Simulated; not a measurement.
Input file for the program:

Input:
```yaml
crystal:
  lattice:
    - [3.8904083823, 0.0, 0.0]
    - [-1.9452041912, 3.3691924902, 0.0]
    - [0.0, 0.0, 4.1208426496]
  atoms:
    - { symbol: Si, position: [0.5, 0.0, 0.0] }
    - { symbol: Si, position: [0.0, 0.5, 0.3333333333] }
    - { symbol: Si, position: [0.5, 0.5, 0.6666666667] }
kpoints:
  mp_grid: { grid: [12, 12, 10] }
  band_path:
    path:
      - [[0.0, 0.0, 0.0], [0.5, 0.0, 0.0], [0.3333333333, 0.3333333333, 0.0], [0.0, 0.0, 0.0], [0.0, 0.0, 0.5], [0.5, 0.0, 0.5], [0.3333333333, 0.3333333333, 0.5], [0.0, 0.0, 0.5]]  # Γ-M-K-Γ-A-L-H-A
      - [[0.5, 0.0, 0.5], [0.5, 0.0, 0.0]]  # L-M
      - [[0.3333333333, 0.3333333333, 0.5], [0.3333333333, 0.3333333333, 0.0]]  # H-K
    npoints: 12
hamiltonian:
  xc: r2scan
  pseudopotentials: { kind: paw }
scf:
  n_extra_bands: 8
  convergence: { dr2_threshold: 0.0000000001 }
  occupations: { method: gaussian, width: 0.05 }
checkpoint: { write: metal.run }
output:
  forces: true
  stress: true
  eigenvalues: true
  cutoff_correction: 700 eV
  dos:
    e_range: [-15.0, 12.0]
    de: 0.05
    nscf_kmesh: { grid: [18, 18, 15] }
    projected: { site_lists: { cell: [Si] } }
```

Output (shortened):

```
Pseudopotential: Si, paw, valence charge 4
Functional definition: r2SCAN
Crystal: 3 atoms, lattice volume = 54.014 Å³
Basis set: ecut = 500 eV, 1413 PW (Γ), exchange–correlation on 120×120×128 points (64 copies of the dense FFT grid, shifted against one another)
Bands: 14, of which v1, the nominal top of the filled ones, is band 6 counted from 1 (5 counted from 0)
Symmetry: 12 space group operations
Space group: P6422 (ITA 181), of the structure as read, at distance tolerance 3.8e-5 Å
k-points: 114 of 1440 (time reversal used)
SCF iter   1: F=—  HF=-1916.422231 eV  |F-HF|=—  |Δ(HF+E_count)|=         —  Δρ=5.44e-3  dr2=1.09e-2  dr2_τ=1.68e-2  ethr=1.77e-3  ⟨swp⟩=6.1  Hψ=11308  notcnv=0  defer=43
preconditioner: auto → none
SCF iter   2: F=—  HF=-1916.457662 eV  |F-HF|=—  |Δ(HF+E_count)|=   3.54e-2  Δρ=3.20e-3  dr2=3.81e-3  dr2_τ=1.67e-5  ethr=9.05e-5  ⟨swp⟩=2.0  Hψ=3786  notcnv=0  defer=313
SCF iter   3: F=—  HF=-1916.458706 eV  |F-HF|=—  |Δ(HF+E_count)|=   1.04e-3  Δρ=6.72e-4  dr2=2.02e-4  dr2_τ=1.96e-6  ethr=3.18e-5  ⟨swp⟩=2.1  Hψ=1973  notcnv=0  defer=313
SCF iter   4: F=—  HF=-1916.458742 eV  |F-HF|=—  |Δ(HF+E_count)|=   3.54e-5  Δρ=1.93e-4  dr2=1.52e-5  dr2_τ=9.91e-8  ethr=1.69e-6  ⟨swp⟩=1.0  Hψ=1288  notcnv=0  defer=313
SCF iter   5: F=—  HF=-1916.458748 eV  |F-HF|=—  |Δ(HF+E_count)|=   5.87e-6  Δρ=4.50e-5  dr2=8.26e-7  dr2_τ=6.40e-9  ethr=1.26e-7  ⟨swp⟩=1.8  Hψ=1663  notcnv=0  defer=313
SCF iter   6: F=—  HF=-1916.458748 eV  |F-HF|=—  |Δ(HF+E_count)|=   1.56e-7  Δρ=4.80e-6  dr2=8.39e-9  dr2_τ=7.00e-11  ethr=6.89e-9  ⟨swp⟩=2.1  Hψ=1969  notcnv=0  defer=313
SCF iter   7: F=-1916.458748 eV  HF=-1916.458748 eV  |F-HF|=3.50e-11  |Δ(HF+E_count)|=   5.74e-9  Δρ=4.52e-7  dr2=8.77e-11  dr2_τ=7.22e-13  ethr=1.00e-12  ⟨swp⟩=8.5  Hψ=8985  notcnv=0
SCF 1 converged in 7 iterations: F = -1916.458748 eV  dr2 = 8.77e-11
NSCF: frozen V_eff on 111 k-points
NSCF: frozen V_eff on 296 k-points
SCF converged after 7 iterations
Free energy (F): -1916.458748 eV
Harris-Foulkes:  -1916.458748 eV  (|F-HF|=3.50e-11)
Internal energy: -1916.458689 eV  (E = F + TS)
E sigma→0 (E₀):  -1916.458718 eV
Entropy (-TS):   -0.000059 eV (-0.020 meV/atom)
Estimated correction to a cutoff of 700 eV: -0.002049 eV
Fermi energy:    7.870194 eV
--- Per-component energies (eV) ---
  E_band       = 24.407764
  E_kinetic    = 121.476899
  E_local      = -47.937728  (includes V_loc(G=0)·N_el)
  E_nonlocal   = 74.588590
  E_hartree    = 13.566384
  E_xc         = -154.769312
  E_vxc        = -149.556800  (∫ρ·V_xc dr)
  E_paw        = -1558.139318  (= ΣΔE_a)
  E_vpaw       = -7.111016  (= ΣTr[D̂ρ^β])
  E_aug_tail   = 0.000013  (compensation charges beyond the density's cutoff)
  E_vtau       = 5.814992  (kinetic-family band-sum trace: ∫τ·v_τ [+ j·A + Jᵃ·Aᵃ] dr)
  E_ewald      = -365.014918
  E_core_change = -0.229299  (= ΣΔE_core)
  E_smearing   = -0.000059  (= −TS)
  E_closure    = 0.000000  (closes the sum)
  Σ components = -1916.458748   (vs F -1916.458748, Δ=0.00e0)
  [band-id]    e_kinetic+e_local+e_nonlocal+2·e_hartree+e_vxc+e_vpaw+e_augmentation_tail+e_vtau = 24.407718   (vs E_band 24.407764, Δ=-4.65e-5)
--- Forces (eV/Å), atoms counted from 1 ---
  atom   1  Si     0.00000000     0.00000000     0.00000000
  atom   2  Si     0.00000000     0.00000000     0.00000000
  atom   3  Si     0.00000000     0.00000000     0.00000000
  max |Σ_I F_I| component: 1.48e-16 eV/Å
--- Stress (GPa, compression-positive) ---
       -0.007945       0.000000       0.000000
        0.000000      -0.007945       0.000000
        0.000000       0.000000      -0.005833
  P = ⅓ Tr σ = -0.0072 GPa (-0.072 kbar)
--- Band table (eV; the first three rows and the last of 114) ---
  k-point 0: bands = ["-5.7534", "2.3987", "2.3987", "4.2623", "7.0200", "7.0200", "8.9565", "8.9565", "11.6772", "13.0758", "13.0758", "13.8222", "15.8603", "16.4354"]
  k-point 1: bands = ["-5.6665", "0.9698", "3.8573", "4.3369", "7.0079", "7.0810", "8.8723", "9.2726", "11.7509", "11.7596", "13.5663", "14.4806", "14.8653", "15.1150"]
  k-point 2: bands = ["-5.4063", "-0.3724", "4.5588", "5.2564", "7.0541", "7.1252", "8.9984", "9.8010", "10.6975", "11.9824", "12.9559", "13.5554", "13.9884", "15.0736"]
  k-point 113: bands = ["-1.3598", "-0.2539", "-0.2539", "1.4533", "3.3834", "3.3834", "12.8856", "12.8856", "12.9854", "13.3151", "14.5203", "14.5203", "18.0346", "18.0346"]
```

Cost: very roughly 40 core-seconds on shared cores.

Space group P6_422. The start of the workflow was typed in or built on a structure type; neither database checked (COD, Materials Project) lists it. It is not the phase usual at ambient conditions (space group No. 227). Symmetry was held in the r²SCAN relaxation; whether a distortion lowers the energy is not shown.

Potentials: the later of the program's two PAW sets.

The program is a plane-wave DFT code.
